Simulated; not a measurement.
Q: SrGa4 in space group I4/mmm (No. 139; Sr on 2a, Ga on 4e, Ga on 4d) is relaxed with the unnamed program at the r²SCAN level (PAW). What lattice parameters of the conventional cell result?

A: a = 4.430 Å, c = 10.678 Å.

Q: Give the free coordinates with the occupied sites.

A: In one choice of origin and axes:

| atom | site | symmetry | x | y | z |
|---|---|---|---|---|---|
| Sr | 2a | 4/mmm | 0.0000 | 0.0000 | 0.0000 |
| Ga | 4e | 4mm | 0.0000 | 0.0000 | 0.3823 |
| Ga | 4d | -4m2 | 0.0000 | 0.5000 | 0.2500 |

The first step of the workflow began from a Materials Project structure, measured or hypothetical; the Crystallography Open Database files this formula in space group No. 139, but the cells were not matched. Its standing as an ambient phase is unchecked. Symmetry was held in the r²SCAN relaxation; its stability against distortions is not shown here. Axis ratios of metals converge slowly with the k-mesh, so a and c are less sure than the volume.

Potentials: the later of the program's two PAW sets.
